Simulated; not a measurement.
YMg₃: what symmetry allows forces and stress to be

```
Y Mg
1.0
     3.26640    0.01214    0.00000
    -1.62269    2.81057    0.00000
     0.00000    0.00000   11.42763
Y Mg
1 3
Direct
  0.71870 0.35935 0.50000
  0.69988 0.34994 0.00000
  0.29071 0.64536 0.25312
  0.29071 0.64536 0.74688
```

Computed with DFT PBEsol, scalar-relativistic, plane waves, PAW.

Settings: cutoff 420 eV, Γ-centred mesh 15×15×4 on the computed 4-atom cell, Gaussian smearing of 0.10 eV; no spin polarisation.

This distorted cell has space group Amm2, with 4 operations.

**Question.** Without a calculation: in which directions can each atom feel a force?

**Answer.** A force must be left unchanged by every operation that keeps its atom in place, so it lies in the space that those operations leave fixed. Atoms that the group maps onto each other feel forces of one size.
```tsv
atom	site symmetry	operations at the site	equivalent to atom	allowed force (Cartesian)
Y1	mm2	4	1	along (0.87, 0.50, 0.00)
Mg2	mm2	4	2	along (0.87, 0.50, 0.00)
Mg3	.m.	2	3	in the plane normal to (-0.50, 0.87, 0.00)
Mg4	.m.	2	3	in the plane normal to (-0.50, 0.87, 0.00)
```

That leaves 4 independent force components of 12, tied by 1 condition that the forces sum to zero, so 3 remain. A relaxation in this cell that keeps the symmetry moves the atoms in these directions alone.

**Question.** And the stress tensor?

**Answer.** It must be invariant under the point group, which leaves 3 independent components: yz, xz vanish. Further linear relations between components hold in this frame.

**Question.** Do the computed values obey this?

**Answer.** Yes. Forces (eV/Å):
```
Y1  -0.224 -0.129  0.000
Mg2 -0.067 -0.039  0.000
Mg3  0.145  0.084 -0.319
Mg4  0.145  0.084  0.319
```

Stress (GPa, compression positive, xx yy zz yz xz xy): 0.03 -0.64 -3.13 0.00 0.00 0.58. The program imposes the same operations on density, forces and stress, so this confirms the analysis and is no independent test of the calculation.

Cost: the PBEsol single point behind this (4 atoms in its input) took 45 s of wall time on one thread (processor not recorded). Command: `dft run input.yaml --threads 1 --pin off --max-ram 1331MiB --backend cpu --events-out ev --progress --plain --runs-dir out`. The program was a development build.
